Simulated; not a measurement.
Consider the following.

GaMo₂N:
```yaml
crystal:
  lattice:
    - [2.84585, 0.00000, 0.00000]
    - [-1.42293, 2.46458, 0.00000]
    - [0.00000, 0.00000, 14.24743]
  atoms:
    - { symbol: Ga, position: [0.33333, 0.66667, 0.75000] }
    - { symbol: Ga, position: [0.66667, 0.33333, 0.25000] }
    - { symbol: Mo, position: [0.33333, 0.66667, 0.09561] }
    - { symbol: Mo, position: [0.66667, 0.33333, 0.59561] }
    - { symbol: Mo, position: [0.66667, 0.33333, 0.90439] }
    - { symbol: Mo, position: [0.33333, 0.66667, 0.40439] }
    - { symbol: N, position: [0.00000, 0.00000, 0.00000] }
    - { symbol: N, position: [0.00000, 0.00000, 0.50000] }
```

This is the PBEsol-relaxed structure. Tensor components refer to the Cartesian frame of this cell.

Q: All from plane-wave PAW PBEsol, unless another level is named. Predict the Young's modulus.

A: 139 GPa.

Q: Next, the elastic constants (relaxed ions, GPa)?

A: C11 = 262, C12 = 225, C13 = 200, C33 = 393, C44 = 103.

Space group P6_3/mmc. The start of the workflow was typed in or built on a structure type; neither database checked (COD, Materials Project) lists it. Its standing as an ambient phase is unchecked. The cell was relaxed with PBEsol under the symmetry of its start; its stability against distortions is not shown here. The workflow began spin-polarised and lost its moments. As this level gives no gap, shear constants depend on the k-mesh and smearing (Fermi–Dirac, 0.1 eV here).

Potentials: the earlier of the program's two PAW sets. The files were generated under PBE; for other functionals the program regenerates the frozen cores, and for LDA and PBEsol the local potential too.
